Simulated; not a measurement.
A starting guess for SbPd:

```xyz
2
Lattice="3.3266 0.0000 0.0000 0.0000 3.3266 0.0000 0.0000 0.0000 3.3266" Properties=species:S:1:pos:R:3 pbc="T T T"
Pd     0.0000     0.0000     0.0000
Sb     1.6633     1.6633     1.6633
```

Task: What pressure does PBE in a plane-wave PAW code find here?

Result: 10.1 GPa.

Task: Cell and atoms are relaxed under the start's symmetry. What changes?

Result: The volume grows by 8.1 % and the energy changes by -44 meV/atom; space group Pm-3m. Structure at the end of this first relaxation, on a coarse k-mesh:
```xyz
2
Lattice="3.4137 0.0000 0.0000 0.0000 3.4137 0.0000 0.0000 0.0000 3.4137" Properties=species:S:1:pos:R:3 pbc="T T T"
Pd     0.0000     0.0000     0.0000
Sb     1.7069     1.7069     1.7069
```

The cell is a constructed one: a structure type filled with these elements; neither database checked (COD, Materials Project) lists it. COD files the formula under space group No. 194, so this cell is another polymorph or a model. Whether it is the stable phase at ambient conditions was not checked. The cell was relaxed with PBE under the symmetry of its start; its stability against distortions is not shown here. The run is not spin-polarised. Spin–orbit coupling is left out wherever it is not named.

Potentials: the earlier of the program's two PAW sets.
